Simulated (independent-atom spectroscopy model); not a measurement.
# X-ray reflectivity of Co / SiC

Model calculation of the specular X-ray reflectivity by Parratt recursion with Névot-Croce roughness and Henke factors; no beam divergence or background; θ is the grazing angle of incidence, not 2θ. Photon energy 8047.8 eV; layers from the top.

| layer | density (g/cm³) | thickness (nm) | roughness of its top (nm) |
| --- | --- | --- | --- |
| Co | 8.41 | 2.24 | 0.11 |
| SiC | 3.21 | substrate | 0.57 |

(θ (°), log₁₀ R): (0.100, -0.03), (0.150, -0.05), (0.200, -0.08), (0.250, -0.14), (0.300, -0.75), (0.350, -1.02), (0.400, -1.21), (0.450, -1.37), (0.500, -1.50), (0.550, -1.62), (0.600, -1.73), (0.650, -1.84), (0.700, -1.94), (0.750, -2.03), (0.800, -2.13), (0.850, -2.22), (0.900, -2.32), (0.950, -2.41), (1.000, -2.51), (1.050, -2.60), (1.100, -2.69), (1.150, -2.79), (1.200, -2.89), (1.250, -2.98), (1.300, -3.08), (1.350, -3.18), (1.400, -3.28), (1.450, -3.38), (1.500, -3.48), (1.550, -3.58), (1.600, -3.67), (1.650, -3.77), (1.700, -3.85), (1.750, -3.94), (1.800, -4.01), (1.850, -4.08), (1.900, -4.14), (1.950, -4.19), (2.000, -4.23), (2.050, -4.27)

The reflectivity stays below one half from 0.3° on. Away from its ends the grid shows no minima deeper than 0.02 in log₁₀ R, and log₁₀ R is -4.3 at 2.05°.
